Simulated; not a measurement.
Input file for the program:

Input:
```yaml
crystal:
  lattice:
    - [3.3194527841, 0.0, 0.0]
    - [-1.6597263921, 2.8747304377, 0.0]
    - [0.0, 0.0, 5.1633301521]
  atoms:
    - { symbol: Sc, position: [0.3333333333, 0.6666666667, 0.25] }
    - { symbol: Sc, position: [0.6666666667, 0.3333333333, 0.75] }
kpoints:
  mp_grid: { grid: [14, 14, 8] }
  band_path:
    path:
      - [[0.0, 0.0, 0.0], [0.5, 0.0, 0.0], [0.3333333333, 0.3333333333, 0.0], [0.0, 0.0, 0.0], [0.0, 0.0, 0.5], [0.5, 0.0, 0.5], [0.3333333333, 0.3333333333, 0.5], [0.0, 0.0, 0.5]]  # Γ-M-K-Γ-A-L-H-A
      - [[0.5, 0.0, 0.5], [0.5, 0.0, 0.0]]  # L-M
      - [[0.3333333333, 0.3333333333, 0.5], [0.3333333333, 0.3333333333, 0.0]]  # H-K
    npoints: 12
basis: { xc_grid: 2 }
hamiltonian:
  xc: pbe
  pseudopotentials: { paw: { folder: ./paw }, kind: paw }
scf:
  n_extra_bands: 8
  convergence: { dr2_threshold: 0.0000000001 }
  occupations: { method: gaussian, width: 0.1 }
checkpoint: { write: metal.run }
output:
  forces: true
  stress: true
  eigenvalues: true
  cutoff_correction: 700 eV
  dos:
    e_range: [-15.0, 12.0]
    de: 0.05
    nscf_kmesh: { grid: [22, 22, 12] }
    projected: { site_lists: { cell: [Sc] } }
```

Output (shortened):

```
Pseudopotential: Sc, paw, valence charge 11
Functional definition: PBE
Crystal: 2 atoms, lattice volume = 49.271 Å³
Basis set: ecut = 420 eV, 965 PW (Γ), exchange–correlation on 48×48×72 points (8 copies of the dense FFT grid, shifted against one another)
Bands: 19, of which v1, the nominal top of the filled ones, is band 11 counted from 1 (10 counted from 0)
Symmetry: 24 space group operations
Space group: P63/mmc (ITA 194), of the structure as read, at distance tolerance 3.7e-5 Å
k-points: 120 of 1568
SCF iter   1: F=—  HF=-4271.741617 eV  |F-HF|=—  |Δ(HF+E_count)|=         —  Δρ=2.32e-2  dr2=3.53e-1  ethr=3.10e-3  ⟨swp⟩=4.2  Hψ=8539  notcnv=0
preconditioner: auto → none
SCF iter   2: F=—  HF=-4271.670834 eV  |F-HF|=—  |Δ(HF+E_count)|=   7.08e-2  Δρ=1.41e-2  dr2=1.40e-1  ethr=1.60e-3  ⟨swp⟩=2.0  Hψ=3912  notcnv=0  defer=235
SCF iter   3: F=—  HF=-4271.631468 eV  |F-HF|=—  |Δ(HF+E_count)|=   3.94e-2  Δρ=8.88e-4  dr2=2.64e-4  ethr=6.34e-4  ⟨swp⟩=3.0  Hψ=3842  notcnv=0  defer=235
SCF iter   4: F=—  HF=-4271.631690 eV  |F-HF|=—  |Δ(HF+E_count)|=   2.22e-4  Δρ=6.43e-5  dr2=9.19e-7  ethr=1.20e-6  ⟨swp⟩=2.4  Hψ=3058  notcnv=0  defer=235
SCF iter   5: F=—  HF=-4271.631659 eV  |F-HF|=—  |Δ(HF+E_count)|=   3.09e-5  Δρ=1.27e-5  dr2=6.83e-8  ethr=4.18e-9  ⟨swp⟩=2.6  Hψ=3670  notcnv=0  defer=235
SCF iter   6: F=—  HF=-4271.631659 eV  |F-HF|=—  |Δ(HF+E_count)|=   2.09e-8  Δρ=1.86e-6  dr2=1.74e-9  ethr=3.11e-10  ⟨swp⟩=2.1  Hψ=3176  notcnv=0  defer=235
SCF iter   7: F=-4271.631659 eV  HF=-4271.631659 eV  |F-HF|=6.00e-11  |Δ(HF+E_count)|=  3.39e-10  Δρ=4.16e-7  dr2=8.56e-11  ethr=1.00e-12  ⟨swp⟩=7.2  Hψ=7834  notcnv=0
SCF 1 converged in 7 iterations: F = -4271.631659 eV  dr2 = 8.56e-11
NSCF: frozen V_eff on 111 k-points
NSCF: frozen V_eff on 364 k-points
SCF converged after 7 iterations
Free energy (F): -4271.631659 eV
Harris-Foulkes:  -4271.631659 eV  (|F-HF|=6.00e-11)
Internal energy: -4271.611005 eV  (E = F + TS)
E sigma→0 (E₀):  -4271.621332 eV
Entropy (-TS):   -0.020654 eV (-10.327 meV/atom)
Estimated correction to a cutoff of 700 eV: -0.000561 eV
Fermi energy:    9.129096 eV
--- Per-component energies (eV) ---
  E_band       = -340.288896
  E_kinetic    = 412.371024
  E_local      = -1695.851867  (includes V_loc(G=0)·N_el)
  E_nonlocal   = 286.804070
  E_hartree    = 606.102546
  E_xc         = -170.249913
  E_vxc        = -209.096375  (∫ρ·V_xc dr)
  E_paw        = -1981.927934  (= ΣΔE_a)
  E_vpaw       = -346.721370  (= ΣTr[D̂ρ^β])
  E_aug_tail   = 0.000088  (compensation charges beyond the density's cutoff)
  E_ewald      = -1728.859018
  E_smearing   = -0.020654  (= −TS)
  E_closure    =  0.000000  (closes the sum)
  Σ components = -4271.631659   (vs F -4271.631659, Δ=0.00e0)
  [band-id]    e_kinetic+e_local+e_nonlocal+2·e_hartree+e_vxc+e_vpaw+e_augmentation_tail = -340.289339   (vs E_band -340.288896, Δ=-4.43e-4)
--- Forces (eV/Å), atoms counted from 1 ---
  atom   1  Sc     0.00000000     0.00000000     0.00000000
  atom   2  Sc     0.00000000     0.00000000     0.00000000
  max |Σ_I F_I| component: 9.25e-18 eV/Å
--- Stress (GPa, compression-positive) ---
        0.000004       0.000000       0.000000
        0.000000       0.000004       0.000000
        0.000000       0.000000      -0.001870
  P = ⅓ Tr σ = -0.0006 GPa (-0.006 kbar)
--- Band table (eV; the first three rows and the last of 120) ---
  k-point 0: bands = ["-40.2865", "-40.2151", "-19.1117", "-18.7709", "-18.7709", "-18.7037", "-18.7037", "-18.6740", "4.0055", "7.4995", "9.7476", "10.7198", "10.7198", "10.9879", "11.1711", "11.1711", "11.4349", "11.4349", "12.7749"]
  k-point 1: bands = ["-40.2838", "-40.2178", "-19.0956", "-18.7683", "-18.7683", "-18.7062", "-18.7062", "-18.6913", "4.1116", "7.3501", "9.7044", "10.6636", "10.6636", "10.9165", "11.1044", "11.1044", "11.5665", "11.5665", "12.7882"]
  k-point 2: bands = ["-40.2761", "-40.2256", "-19.0496", "-18.7611", "-18.7611", "-18.7402", "-18.7135", "-18.7135", "4.4226", "6.9041", "9.6970", "10.5851", "10.5851", "10.7159", "10.9452", "10.9452", "11.8587", "11.8587", "12.7851"]
  k-point 119: bands = ["-40.2150", "-40.2150", "-19.0243", "-19.0243", "-18.9090", "-18.9090", "-18.7481", "-18.7481", "8.5732", "8.5732", "9.1376", "9.1376", "9.3930", "9.3930", "11.5162", "11.5162", "12.7510", "12.7510", "14.7466"]
```

Cost: roughly 20 core-seconds on shared cores.

Space group P6_3/mmc (hcp (Mg type)). The PBE relaxation kept the symmetry of its start. The run is not spin-polarised.

Potentials: the earlier of the program's two PAW sets.

The program is a plane-wave DFT code.
